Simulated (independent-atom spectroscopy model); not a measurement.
# X-ray reflectivity of B₄C / Rh / SrTiO₃

Model calculation of the specular X-ray reflectivity by Parratt recursion with Névot-Croce roughness and Henke factors; no beam divergence or background; θ is the grazing angle of incidence, not 2θ. Photon energy 6930.3 eV; layers from the top.

| layer | density (g/cm³) | thickness (nm) | roughness of its top (nm) |
| --- | --- | --- | --- |
| B₄C | 2.25 | 30.3 | 0.33 |
| Rh | 11.65 | 15.4 | 0.74 |
| SrTiO₃ | 5.12 | substrate | 0.73 |

| θ (°) | log₁₀ R |
| --- | --- |
| 0.07 | 0.00 |
| 0.09 | 0.00 |
| 0.11 | 0.00 |
| 0.13 | 0.00 |
| 0.15 | 0.00 |
| 0.17 | 0.00 |
| 0.19 | 0.00 |
| 0.21 | 0.00 |
| 0.23 | 0.00 |
| 0.25 | -0.01 |
| 0.27 | -0.03 |
| 0.29 | -0.09 |
| 0.31 | -0.05 |
| 0.33 | -0.05 |
| 0.35 | -0.06 |
| 0.37 | -0.10 |
| 0.39 | -0.13 |
| 0.41 | -0.13 |
| 0.43 | -0.12 |
| 0.45 | -0.13 |
| 0.47 | -0.17 |
| 0.49 | -0.23 |
| 0.51 | -0.31 |
| 0.53 | -0.36 |
| 0.55 | -0.43 |
| 0.57 | -0.56 |
| 0.59 | -0.82 |
| 0.61 | -1.24 |
| 0.63 | -1.68 |
| 0.65 | -1.77 |
| 0.67 | -1.57 |
| 0.69 | -1.36 |
| 0.71 | -1.26 |
| 0.73 | -1.27 |
| 0.75 | -1.41 |
| 0.77 | -1.67 |
| 0.79 | -1.99 |
| 0.81 | -2.23 |
| 0.83 | -2.38 |
| 0.85 | -2.50 |
| 0.87 | -2.46 |
| 0.89 | -2.28 |
| 0.91 | -2.16 |
| 0.93 | -2.17 |
| 0.95 | -2.28 |
| 0.97 | -2.35 |
| 0.99 | -2.30 |
| 1.01 | -2.22 |
| 1.03 | -2.23 |
| 1.05 | -2.37 |
| 1.07 | -2.66 |
| 1.09 | -3.15 |
| 1.11 | -3.90 |
| 1.13 | -4.63 |
| 1.15 | -4.24 |
| 1.17 | -3.54 |
| 1.19 | -3.07 |
| 1.21 | -2.83 |
| 1.23 | -2.75 |
| 1.25 | -2.81 |

The reflectivity stays below one half from 0.51° on. Away from its ends the grid shows 5 minima deeper than 0.02 in log₁₀ R, and log₁₀ R is -2.8 at 1.25°.
